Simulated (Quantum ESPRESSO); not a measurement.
Field gradients of NaYF$_{4}$ from the PAW reconstruction of the field gradient on a scalar-relativistic PBE ground state (a modified build of Quantum ESPRESSO, JTH datasets), 30 Ha, k-mesh 6×6×4 through Γ:

```xyz
6
Lattice="3.7432 0.0000 0.0000 0.0000 3.7432 0.0000 0.0000 0.0000 5.5351" Properties=species:S:1:pos:R:3 pbc="T T T"
Na     0.0000     0.0000     0.0000
Y      1.8716     1.8716     2.7676
F      1.8716     0.0000     4.0507
F      1.8716     0.0000     1.4844
F      0.0000     1.8716     4.0507
F      0.0000     1.8716     1.4844
```
The cell was made here from a computed Materials Project entry: strained by +2 % along the unique axis and by -1 % across it, atoms relaxed (PBE without dispersion, pw.x of Quantum ESPRESSO, symmetry kept). The parent is NaYF4 in P4/mmm; whether this form has been observed was not checked. Stability against distortions was not tested. The run has no spin polarisation.

Vzz is the sum of three terms, each taken along its main axis: the smooth valence density, the ions (nucleus and frozen core) with the augmentation charges of all other spheres, and the all-electron minus smooth density in the atom's own sphere. The split hangs on the datasets.  Cores are frozen. Against all-electron runs on small test molecules, this scheme's |Vzz| missed by −6 to +4 % (−29 % in KF) on F. Na, Y had no test against all-electron runs.

```json
[
 {"site": "Na (atom 1)", "smooth valence density": "-0.141", "ions and other spheres": "0.138", "own sphere": "___", "Vzz (a.u.)": "___"},
 {"site": "Y (atom 2)", "smooth valence density": "0.103", "ions and other spheres": "-0.103", "own sphere": "___", "Vzz (a.u.)": "___"},
 {"site": "F (atoms 3, 4, 5, 6)", "smooth valence density": "0.102", "ions and other spheres": "-0.152", "own sphere": "___", "Vzz (a.u.)": "___"}
]
```

### Question
Fill in the missing entries.

### Answer

- Na (atom 1), own sphere: -0.034
- Na (atom 1), Vzz (a.u.): -0.036
- Y (atom 2), own sphere: 0.119
- Y (atom 2), Vzz (a.u.): 0.119
- F (atoms 3, 4, 5, 6), own sphere: -0.222
- F (atoms 3, 4, 5, 6), Vzz (a.u.): -0.271
